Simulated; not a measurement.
CoIrN2:
```
CELL_PARAMETERS angstrom
      1.36718     0.78934     6.09979
     -1.36718     0.78934     6.09979
      0.00000    -1.57868     6.09979
ATOMIC_POSITIONS crystal
  Co 0.50000 0.50000 0.50000
  Ir 0.00000 0.00000 0.00000
  N  0.89383 0.89383 0.89383
  N  0.10617 0.10617 0.10617
```

Relaxed with PBE. Special points in fractions of this cell's reciprocal vectors: Γ (0.000, 0.000, 0.000); T (0.500, 0.500, 0.500); H2 (0.822, 0.178, 0.500); H0 (0.500, -0.178, 0.178); L (0.500, 0.000, 0.000); S0 (0.339, -0.339, 0.000); S2 (0.661, 0.000, 0.339); F (0.500, 0.000, 0.500).

**Question.** List the band energies nearest the Fermi level at these points for plane-wave PAW PBE.

**Answer.** In eV from the Fermi level; about four levels below and three above (degenerate sets whole), none deeper than 8.9 eV; … stands for higher levels left out; points with the same levels are listed once.

| k | below | above |
|---|---|---|
| Γ | -0.71 -0.71 -0.03 -0.03 | 3.82 3.82 … |
| T | -1.90 -1.90 -1.61 -1.61 -0.55 | 1.81 1.81 2.92 2.92 |
| H2 | -1.20 -0.83 -0.42 -0.13 | 2.03 2.52 3.69 |
| L | -1.70 -1.32 -0.87 -0.28 | 0.65 1.47 2.41 |
| S0 | -1.13 -0.85 -0.51 -0.03 | 1.94 2.59 3.65 |
| F | -1.69 -1.20 -0.87 -0.03 | 1.47 1.86 3.31 |

Space group R-3m. The start of the workflow was typed in or built on a structure type; neither database checked (COD, Materials Project) lists it. Whether it is the stable phase at ambient conditions was not checked. Symmetry was held in the PBE relaxation; whether a distortion lowers the energy is not shown. The workflow began spin-polarised and lost its moments. Its formation energy is positive at this level, so the cell may be metastable or incomplete. Scalar-relativistic: spin–orbit coupling is off unless named, which matters more the heavier the elements.

Potentials: the earlier of the program's two PAW sets.
